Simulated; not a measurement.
A run. Input:

Input:
```yaml
crystal:
  lattice:
    - [3.015369285, 0.0, 0.0]
    - [-1.5076846425, 2.6113864026, 0.0]
    - [0.0, 0.0, 9.4298627403]
  atoms:
    - { symbol: Li, position: [0.6666666667, 0.3333333333, 0.7416340285] }
    - { symbol: Li, position: [0.3333333333, 0.6666666667, 0.2416340285] }
    - { symbol: Ge, position: [0.0, 0.0, 0.498593887] }
    - { symbol: Ge, position: [0.0, 0.0, 0.998593887] }
    - { symbol: N, position: [0.3333333333, 0.6666666667, 0.6044020846] }
    - { symbol: N, position: [0.6666666667, 0.3333333333, 0.1044020846] }
kpoints:
  mp_grid: { grid: [11, 11, 3] }
basis: { xc_grid: 2 }
hamiltonian:
  xc: pbe
  pseudopotentials: { kind: paw }
scf:
  occupations: { method: gaussian, width: 0.01 }
relax:
  f_tol: 0.01
  max_steps: 60
  cell: { stress_tol: 0.015 }
output: { eigenvalues: true }
```

Output (shortened):

```
Pseudopotential: Li, paw, valence charge 3
Pseudopotential: Ge, paw, valence charge 14
Pseudopotential: N, paw, valence charge 5
Functional definition: PBE
Crystal: 6 atoms, lattice volume = 74.254 Å³
Basis set: ecut = 420 eV, 1411 PW (Γ), exchange–correlation on 48×48×128 points (8 copies of the dense FFT grid, shifted against one another)
Bands: 28, of which v1, the nominal top of the filled ones, is band 22 counted from 1 (21 counted from 0)
Symmetry: 12 space group operations
Space group: P63mc (ITA 186), of the structure as read, at distance tolerance 4.2e-5 Å
k-points: 32 of 363 (time reversal used)
SCF iter   1: F=—  HF=-9769.107025 eV  |F-HF|=—  |Δ(HF+E_count)|=         —  Δρ=3.15e-3  dr2=9.63e-3  ethr=1.77e-3  ⟨swp⟩=7.0  Hψ=3866  notcnv=0
preconditioner: auto → Resta (q_TF=auto, 2.500 Å⁻¹)
SCF iter   2: F=—  HF=-9769.104868 eV  |F-HF|=—  |Δ(HF+E_count)|=   2.16e-3  Δρ=1.40e-3  dr2=1.93e-3  ethr=2.19e-5  ⟨swp⟩=2.0  Hψ=1303  notcnv=0  defer=61
SCF iter   3: F=—  HF=-9769.104818 eV  |F-HF|=—  |Δ(HF+E_count)|=   4.98e-5  Δρ=4.03e-4  dr2=8.88e-5  ethr=4.40e-6  ⟨swp⟩=2.4  Hψ=1606  notcnv=0  defer=61
SCF iter   4: F=—  HF=-9769.104760 eV  |F-HF|=—  |Δ(HF+E_count)|=   5.84e-5  Δρ=1.31e-4  dr2=1.19e-5  ethr=2.02e-7  ⟨swp⟩=2.0  Hψ=1475  notcnv=0  defer=61
SCF iter   5: F=—  HF=-9769.104794 eV  |F-HF|=—  |Δ(HF+E_count)|=   3.45e-5  Δρ=3.43e-5  dr2=6.84e-7  ethr=2.71e-8  ⟨swp⟩=2.0  Hψ=1088  notcnv=0  defer=61
SCF iter   6: F=-9769.104794 eV  HF=-9769.104794 eV  |F-HF|=2.80e-8  |Δ(HF+E_count)|=   3.48e-7  Δρ=7.33e-6  dr2=3.26e-8  ethr=2.27e-10  ⟨swp⟩=7.8  Hψ=3885  notcnv=0
SCF 1 converged in 6 iterations: F = -9769.104794 eV  dr2 = 3.26e-8
relax step   1: F+E_penalty+E_count = -9769.10479441 eV  Δ(F+E_penalty+E_count) = +0.000e0 eV  max|allowed force component| = 1.769e-3 eV/Å  Δτ_max = 0.0000 Å  P = +0.035 GPa  Ω = 74.254 Å³  (6 SCF iters, dr2 threshold 1.00e-7 eV, accepted)
Crystal: 6 atoms, lattice volume = 74.283 Å³
iter 1 solved again at ethr=2.46e-9 eV; its pass at ethr=3.10e-3 eV (dr2=1.08e-6 eV) is discarded
SCF iter   1: F=—  HF=-9769.104718 eV  |F-HF|=—  |Δ(HF+E_count)|=         —  Δρ=4.64e-5  dr2=1.09e-6  ethr=2.46e-9  ⟨swp⟩=2.3  Hψ=3962  notcnv=0
preconditioner: auto → Resta (q_TF=auto, 2.500 Å⁻¹)
SCF iter   2: F=—  HF=-9769.104747 eV  |F-HF|=—  |Δ(HF+E_count)|=   2.85e-5  Δρ=2.26e-5  dr2=2.09e-7  ethr=2.46e-9  ⟨swp⟩=2.5  Hψ=1397  notcnv=0
SCF iter   3: F=—  HF=-9769.104747 eV  |F-HF|=—  |Δ(HF+E_count)|=   2.36e-8  Δρ=3.80e-6  dr2=1.03e-8  ethr=4.75e-10  ⟨swp⟩=3.0  Hψ=1587  notcnv=0
iter 4 did not close the SCF: its close was put off for the readings that it lacked (scf_convergence_deferred on its scf_iter line)
SCF iter   4: F=-9769.104747 eV  HF=-9769.104747 eV  |F-HF|=2.15e-10  |Δ(HF+E_count)|=  2.13e-10  Δρ=1.23e-6  dr2=1.09e-9  ethr=2.34e-11  ⟨swp⟩=2.0  Hψ=1512  notcnv=0
iter 5 did not close the SCF: its close was put off for the readings that it lacked (scf_convergence_deferred on its scf_iter line)
SCF iter   5: F=-9769.104747 eV  HF=-9769.104747 eV  |F-HF|=2.55e-11  |Δ(HF+E_count)|=  8.55e-11  Δρ=3.72e-7  dr2=1.01e-10  ethr=2.49e-12  ⟨swp⟩=2.2  Hψ=1503  notcnv=0
SCF iter   6: F=-9769.104747 eV  HF=-9769.104747 eV  |F-HF|=1.82e-12  |Δ(HF+E_count)|=  4.37e-11  Δρ=7.16e-8  dr2=3.73e-12  ethr=1.00e-12  ⟨swp⟩=2.0  Hψ=2153  notcnv=0
SCF 2 converged in 6 iterations: F = -9769.104747 eV  dr2 = 3.73e-12
relax step   2: F+E_penalty+E_count = -9769.10474667 eV  Δ(F+E_penalty+E_count) = +4.775e-5 eV  max|allowed force component| = 4.402e-3 eV/Å  Δτ_max = 0.0003 Å  P = +0.009 GPa  Ω = 74.283 Å³  energy of the carried Pulay correction = -4.945e-5 eV  (6 SCF …
Crystal: 6 atoms, lattice volume = 74.280 Å³
iter 1 solved again at ethr=1.15e-9 eV; its pass at ethr=3.10e-3 eV (dr2=5.04e-7 eV) is discarded
SCF iter   1: F=—  HF=-9769.104724 eV  |F-HF|=—  |Δ(HF+E_count)|=         —  Δρ=3.65e-5  dr2=5.19e-7  ethr=1.15e-9  ⟨swp⟩=2.2  Hψ=3612  notcnv=0
preconditioner: auto → Resta (q_TF=auto, 2.500 Å⁻¹)
SCF iter   2: F=—  HF=-9769.104753 eV  |F-HF|=—  |Δ(HF+E_count)|=   2.85e-5  Δρ=1.66e-5  dr2=9.69e-8  ethr=1.15e-9  ⟨swp⟩=2.0  Hψ=1600  notcnv=0
SCF iter   3: F=—  HF=-9769.104753 eV  |F-HF|=—  |Δ(HF+E_count)|=   1.12e-8  Δρ=2.12e-6  dr2=2.96e-9  ethr=2.20e-10  ⟨swp⟩=3.0  Hψ=1536  notcnv=0
iter 4 did not close the SCF: its close was put off for the readings that it lacked (scf_convergence_deferred on its scf_iter line)
SCF iter   4: F=-9769.104753 eV  HF=-9769.104753 eV  |F-HF|=3.57e-10  |Δ(HF+E_count)|=  1.86e-10  Δρ=6.24e-7  dr2=2.26e-10  ethr=6.73e-12  ⟨swp⟩=2.0  Hψ=1536  notcnv=0
iter 5 did not close the SCF: its close was put off for the readings that it lacked (scf_convergence_deferred on its scf_iter line)
SCF iter   5: F=-9769.104753 eV  HF=-9769.104753 eV  |F-HF|=3.64e-12  |Δ(HF+E_count)|=  1.35e-10  Δρ=2.41e-7  dr2=2.26e-11  ethr=1.00e-12  ⟨swp⟩=2.1  Hψ=1288  notcnv=0
SCF iter   6: F=-9769.104753 eV  HF=-9769.104753 eV  |F-HF|=3.64e-12  |Δ(HF+E_count)|=  3.64e-12  Δρ=6.21e-8  dr2=2.31e-12  ethr=1.00e-12  ⟨swp⟩=2.0  Hψ=2548  notcnv=0
SCF 3 converged in 6 iterations: F = -9769.104753 eV  dr2 = 2.31e-12
relax step   3: F+E_penalty+E_count = -9769.10475276 eV  Δ(F+E_penalty+E_count) = -6.093e-6 eV  max|allowed force component| = 6.356e-4 eV/Å  Δτ_max = 0.0002 Å  P = +0.003 GPa  Ω = 74.280 Å³  energy of the carried Pulay correction = -4.455e-5 eV  (6 SCF …
Crystal: 6 atoms, lattice volume = 74.280 Å³
iter 1 solved again at ethr=1.28e-7 eV; its pass at ethr=3.10e-3 eV (dr2=5.63e-5 eV) is discarded
SCF iter   1: F=—  HF=-9769.104744 eV  |F-HF|=—  |Δ(HF+E_count)|=         —  Δρ=1.42e-6  dr2=4.74e-10  ethr=1.28e-7  ⟨swp⟩=2.9  Hψ=5810  notcnv=0
preconditioner: auto → Resta (q_TF=auto, 2.500 Å⁻¹)
SCF iter   2: F=—  HF=-9769.104770 eV  |F-HF|=—  |Δ(HF+E_count)|=   2.59e-5  Δρ=8.85e-7  dr2=2.06e-10  ethr=1.08e-12  ⟨swp⟩=3.0  Hψ=2304  notcnv=0
SCF iter   3: F=—  HF=-9769.104770 eV  |F-HF|=—  |Δ(HF+E_count)|=  3.64e-11  Δρ=5.85e-7  dr2=7.73e-11  ethr=1.00e-12  ⟨swp⟩=2.0  Hψ=1207  notcnv=0
SCF iter   4: F=—  HF=-9769.104770 eV  |F-HF|=—  |Δ(HF+E_count)|=  1.27e-10  Δρ=2.08e-7  dr2=9.29e-12  ethr=1.00e-12  ⟨swp⟩=1.0  Hψ=896  notcnv=0
iter 5 did not close the SCF: its close was put off for the readings that it lacked (scf_convergence_deferred on its scf_iter line)
SCF iter   5: F=-9769.104770 eV  HF=-9769.104770 eV  |F-HF|=0.00e0  |Δ(HF+E_count)|=  2.91e-11  Δρ=6.03e-8  dr2=9.38e-13  ethr=1.00e-12  ⟨swp⟩=1.0  Hψ=896  notcnv=0
iter 6 did not close the SCF: its close was put off for the readings that it lacked (scf_convergence_deferred on its scf_iter line)
SCF iter   6: F=-9769.104770 eV  HF=-9769.104770 eV  |F-HF|=1.82e-12  |Δ(HF+E_count)|=    0.00e0  Δρ=2.85e-8  dr2=2.17e-13  ethr=1.00e-12  ⟨swp⟩=1.0  Hψ=896  notcnv=0
iter 7 did not close the SCF: its close was put off for the readings that it lacked (scf_convergence_deferred on its scf_iter line)
SCF iter   7: F=-9769.104770 eV  HF=-9769.104770 eV  |F-HF|=1.82e-12  |Δ(HF+E_count)|=  1.82e-12  Δρ=1.55e-8  dr2=6.48e-14  ethr=1.00e-12  ⟨swp⟩=1.0  Hψ=896  notcnv=0
iter 8 did not close the SCF: its close was put off for the readings that it lacked (scf_convergence_deferred on its scf_iter line)
SCF iter   8: F=-9769.104770 eV  HF=-9769.104770 eV  |F-HF|=1.82e-12  |Δ(HF+E_count)|=    0.00e0  Δρ=7.75e-9  dr2=1.61e-14  ethr=1.00e-12  ⟨swp⟩=1.0  Hψ=896  notcnv=0
SCF iter   9: F=-9769.104770 eV  HF=-9769.104770 eV  |F-HF|=3.64e-12  |Δ(HF+E_count)|=  1.82e-12  Δρ=3.23e-9  dr2=2.80e-15  ethr=1.00e-12  ⟨swp⟩=2.0  Hψ=2624  notcnv=0
SCF 4 converged in 9 iterations: F = -9769.104770 eV  dr2 = 2.80e-15
relax step   4: F+E_penalty+E_count = -9769.10477000 eV  Δ(F+E_penalty+E_count) = -1.724e-5 eV  max|allowed force component| = 6.333e-4 eV/Å  Δτ_max = 0.0000 Å  P = +0.004 GPa  Ω = 74.280 Å³  stress off target by 4.85e-3 GPa  SCF on the basis re-selected at …
basis re-selected at this cell: Δ(F+E_penalty+E_count) = -1.724e-5 eV, ΔP = +0.001 GPa vs the last step
the relaxation is at rest under the 12 symmetry operations that the run kept from its start: a minimum is not shown …
SCF converged after 9 iterations
Stability not checked: this state was not tested for a lower state beside it, because too few of the mixer's solves of this state at the end of the SCF gave a …
Free energy (F): -9769.104770 eV
Harris-Foulkes:  -9769.104770 eV  (|F-HF|=3.64e-12)
Internal energy: -9769.104770 eV  (E = F + TS)
E sigma→0 (E₀):  -9769.104770 eV
Fermi energy:    8.349461 eV
--- Per-component energies (eV) ---
  E_band       = -445.923623
  E_kinetic    = 527.522466
  E_local      = -5894.746373  (includes V_loc(G=0)·N_el)
  E_nonlocal   = 862.787448
  E_hartree    = 2529.001927
  E_xc         = -293.916054
  E_vxc        = -311.231049  (∫ρ·V_xc dr)
  E_paw        = -4335.754015  (= ΣΔE_a)
  E_vpaw       = -688.260821  (= ΣTr[D̂ρ^β])
  E_aug_tail   = 0.000856  (compensation charges beyond the density's cutoff)
  E_ewald      = -3164.001024
  E_smearing   =  0.000000  (= −TS)
  E_closure    = 0.000000  (closes the sum)
  Σ components = -9769.104770   (vs F -9769.104770, Δ=0.00e0)
  [band-id]    e_kinetic+e_local+e_nonlocal+2·e_hartree+e_vxc+e_vpaw+e_augmentation_tail = -445.923621   (vs E_band -445.923623, Δ=2.33e-6)
--- Forces (eV/Å), atoms counted from 1 ---
  atom   1  Li     0.00000000     0.00000000     0.00040731
  atom   2  Li     0.00000000     0.00000000     0.00040731
  atom   3  Ge     0.00000000     0.00000000    -0.00063315
  atom   4  Ge     0.00000000     0.00000000    -0.00063315
  atom   5  N      0.00000000     0.00000000     0.00022619
  atom   6  N      0.00000000     0.00000000     0.00022619
  max |Σ_I F_I| component: 6.90e-7 eV/Å
--- Stress (GPa, compression-positive) ---
        0.002923       0.000000       0.000000
        0.000000       0.002923       0.000000
        0.000000       0.000000       0.004852
  P = ⅓ Tr σ = 0.0036 GPa (0.036 kbar)
--- Band table (eV; the first three rows and the last of 32) ---
  k-point 0: bands = ["-37.6174", "-37.6173", "-16.4458", "-16.4458", "-16.4458", "-16.4458", "-16.3307", "-16.3301", "-16.2985", "-16.2985", "-16.2984", "-16.2984", "-8.8703", "-8.8356", "-0.0887", "0.6030", "5.1894", "6.4652", "6.4652", "6.4666", "6.4666", …
  k-point 1: bands = ["-37.6174", "-37.6173", "-16.4458", "-16.4458", "-16.4458", "-16.4458", "-16.3306", "-16.3303", "-16.2985", "-16.2985", "-16.2984", "-16.2984", "-8.8617", "-8.8444", "0.0598", "0.4008", "5.6564", "6.4654", "6.4654", "6.4661", "6.4661", …
  k-point 2: bands = ["-37.6161", "-37.6161", "-16.4501", "-16.4500", "-16.4384", "-16.4384", "-16.3259", "-16.3254", "-16.3034", "-16.3033", "-16.2996", "-16.2995", "-8.7372", "-8.7021", "0.0224", "0.7053", "5.2296", "5.7001", "5.8205", "6.3065", "6.3211", …
  k-point 31: bands = ["-37.5998", "-37.5998", "-16.4709", "-16.4708", "-16.3880", "-16.3879", "-16.3456", "-16.3455", "-16.3324", "-16.3323", "-16.2568", "-16.2564", "-6.0197", "-6.0180", "-0.4162", "-0.3507", "2.1353", "2.1567", "4.3945", "4.4006", …
--- Relaxed structure (3 steps of the walk, 3 accepted, 1 SCFs on fresh bases) ---
  F+E_penalty+E_count = -9769.10477000 eV   max|allowed force component| = 6.333e-4 eV/Å   (the final SCF, on the basis selected at the relaxed cell)
  cell:  # Å, volume = 74.2797 Å³
    - [3.015743095290668, 0.0, 0.0]
    - [-1.507871547645334, 2.6117101318092337, 0.0]
    - [0.0, 0.0, 9.430855736064125]
  atoms:
    - { symbol: Li, position: [0.6666666666666666, 0.3333333333333333, 0.7416318682513522] }
    - { symbol: Li, position: [0.3333333333333333, 0.6666666666666666, 0.24163186825135208] }
    - { symbol: Ge, position: [0.0, 0.0, 0.4986002693424385] }
    - { symbol: Ge, position: [0.0, 0.0, 0.9986002693424383] }
    - { symbol: N, position: [0.3333333333333333, 0.6666666666666666, 0.6043978625062094] }
    - { symbol: N, position: [0.6666666666666666, 0.3333333333333333, 0.10439786250620939] }
```

Cost: very roughly 30 core-seconds on shared cores.

Space group P6_3mc. The first step of the workflow began from a Materials Project structure, measured or hypothetical; the Crystallography Open Database copy checked does not list it. Whether it is the stable phase at ambient conditions was not checked. The cell was relaxed with PBE under the symmetry of its start; its stability against distortions is not shown here. Spin–orbit coupling is left out wherever it is not named.

Potentials: the later of the program's two PAW sets.

The program is a plane-wave DFT code.
